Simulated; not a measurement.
VBiO4 in space group I4_1/a (No. 88; V on 4b, Bi on 4a, O on 16f) at seven volumes, the unnamed program at the LDA level (PAW), shape and atoms relaxed at each. One row is withheld.

```tsv
V (Å³/atom)	P (GPa)	gap on the k-mesh (eV)
11.110	17.10	1.62
11.476	?	?
11.843	4.87	1.92
12.209	0.01	2.05
12.575	-4.10	2.15
12.941	-7.58	2.23
13.308	-10.44	2.29
```

**Question.** Fit the shown pressures and predict the withheld one.

**Answer.** P = (3/2)B₀(x^(7/2) − x^(5/2))[1 + (3/4)(B′ − 4)(x − 1)] with x = (V₀/V)^(2/3). Least squares on the six rows gives V₀ = 12.210 Å³/atom, B₀ = 147 GPa, B′ = 4.40. At V = 11.476, x = 1.0422 and P = 10.45 GPa. The run itself gave 10.54 GPa.

**Question.** Do the same for the gap.

**Answer.** A parabola in y = ln(V/V₀) gives E_g = 2.05 + (3.7)y + (-9)y² eV; at y = -0.0620 that is 1.78 eV. The run gave 1.78 eV.

The LDA relaxation kept the symmetry of its start; of distortions, only those at the zone centre were tested, and only at 12.209 Å³/atom. The run is not spin-polarised. No Hubbard U is applied. Spin–orbit coupling is left out wherever it is not named.

Potentials: the later of the program's two PAW sets.
